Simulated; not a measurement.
An input:

Input:
```yaml
crystal:
  lattice:
    - [3.4289844028, 0.0, 0.0]
    - [0.0, 3.4289844028, 0.0]
    - [0.0, 0.0, 7.3141555854]
  atoms:
    - { symbol: Zr, position: [0.0, 0.5, 0.6855248777] }
    - { symbol: Zr, position: [0.5, 0.0, 0.3144751223] }
    - { symbol: Ge, position: [0.0, 0.0, 0.0] }
    - { symbol: Ge, position: [0.5, 0.5, 0.0] }
    - { symbol: O, position: [0.5, 0.0, 0.6074536343] }
    - { symbol: O, position: [0.0, 0.5, 0.3925463657] }
kpoints:
  mp_grid: { grid: [12, 12, 6] }
basis: { xc_grid: 2 }
hamiltonian:
  xc: pbe
  pseudopotentials: { paw: { folder: ./paw }, kind: paw }
scf:
  occupations: { method: gaussian, width: 0.05 }
relax:
  f_tol: 0.01
  max_steps: 60
  cell: { stress_tol: 0.015 }
output: { eigenvalues: true }
```

How many symmetry operations and irreducible k-points will the run report?

16 operations, 112 of 864 k-points.

With a cutoff of 420 eV, how many plane waves at Γ?

1677.

It took about 80 core-seconds (a rough figure) on shared server cores.

Space group P4/nmm. The start of the workflow was typed in or built on a structure type; neither database checked (COD, Materials Project) lists it. Whether it is the stable phase at ambient conditions was not checked. The PBE relaxation kept the symmetry of its start; its stability against distortions is not shown here. The run is not spin-polarised.

Potentials: the earlier of the program's two PAW sets.

The program is a plane-wave DFT code.
